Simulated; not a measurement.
The relaxed structure here is a generated cell of AlRh: the first start was made by placing the elements on the sites of a structure type, and the end was not matched to a known phase here, so it may be hypothetical.

One stationary structure of AlRh. Level of theory: PBEsol (plane waves to 420 eV, PAW, scalar-relativistic).

```cif
data_Al4Rh4
_chemical_formula_sum 'Al4 Rh4'
_space_group_name_H-M_alt 'P 1'
_space_group_IT_number 1
_cell_length_a 5.17715
_cell_length_b 4.74903
_cell_length_c 4.46389
_cell_angle_alpha 90.000
_cell_angle_beta 90.000
_cell_angle_gamma 90.000
loop_
_space_group_symop_operation_xyz
  'x, y, z'
loop_
_atom_site_label
_atom_site_type_symbol
_atom_site_fract_x
_atom_site_fract_y
_atom_site_fract_z
_atom_site_occupancy
Al1 Al 0.34654 0.57434 0.25000 1
Al2 Al 0.34654 0.92566 0.75000 1
Al3 Al 0.65346 0.07434 0.25000 1
Al4 Al 0.65346 0.42566 0.75000 1
Rh1 Rh 0.84339 0.57585 0.25000 1
Rh2 Rh 0.84339 0.92415 0.75000 1
Rh3 Rh 0.15661 0.07585 0.25000 1
Rh4 Rh 0.15661 0.42415 0.75000 1
```

### Question
Determine the symmetry and give the standard cell with its independent sites.

### Answer
Space group Pbcm (No. 57); a = 5.177 Å, b = 4.749 Å, c = 4.464 Å, α = β = γ = 90.00°

| atom | site | symmetry | x | y | z |
|---|---|---|---|---|---|
| Al | 4d | ..m | 0.6535 | 0.0743 | 0.2500 |
| Rh | 4d | ..m | 0.1566 | 0.0758 | 0.2500 |

### Question
Give the shortest distances between elements (the closest pairs, up to four, under 3.6 Å).

### Answer
Al–Rh 2.54 Å; Rh–Rh 2.78 Å; Al–Al 2.79 Å.

```json
{
  "volume_per_atom": "13.72 Å³",
  "band_gap": "zero (metallic)",
  "Density of states at the Fermi level": "about 0.40 states/eV/atom (0.05 eV Fermi–Dirac broadening, 9×10×11 k-mesh)"
}
```

No spin polarisation in the result.

The disturbed start was tetragonal (P-42_1m) and the end is orthorhombic. Whether the end is a minimum or a saddle point was not tested here.

It was reached from a disturbed copy of a P4/nmm (No. 129) cell (AFLOW prototype AB_tP4_129_c_c (B11, as in TiCu)), against which it lies -0.08 eV/atom.
